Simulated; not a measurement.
Sn3Ge (P-4m2), relaxed with PBE (plane waves, PAW): a = b = 4.5490 Å, c = 6.4545 Å, α = β = γ = 90.00°.

| Quantity | Result |
|---|---|
| ΔH_f (eV/atom) | 0.03 |

Q: The same phase is relaxed and computed with PBEsol in the same code. What are the cell and these values now?

A: a = 4.472 Å, b = 4.472 Å, c = 6.347 Å, α = 90.00°, β = 90.00°, γ = 90.00°.

ΔH_f (eV/atom): 0.06

Typed or built starts, not in the databases checked: Sn3Ge, P-4m2 (Ge on 1a, Sn on 2g, Sn on 1c). All cells were relaxed under the symmetry of their starts (and spin orders); stability against distortions was not tested throughout. Spin–orbit coupling is left out wherever it is not named.

Potentials: the earlier of the program's two PAW sets. The files were generated under PBE; for other functionals the program regenerates the frozen cores, and for LDA and PBEsol the local potential too.

The program is a plane-wave DFT code.

Formation energies count from the lowest solids of the elements computed at the same level, not from gases. For Ge this is the diamond structure with both functionals; for Sn it is diamond-type α-Sn with PBE but β-Sn with PBEsol, so the two formation energies don't share one tin reference phase.
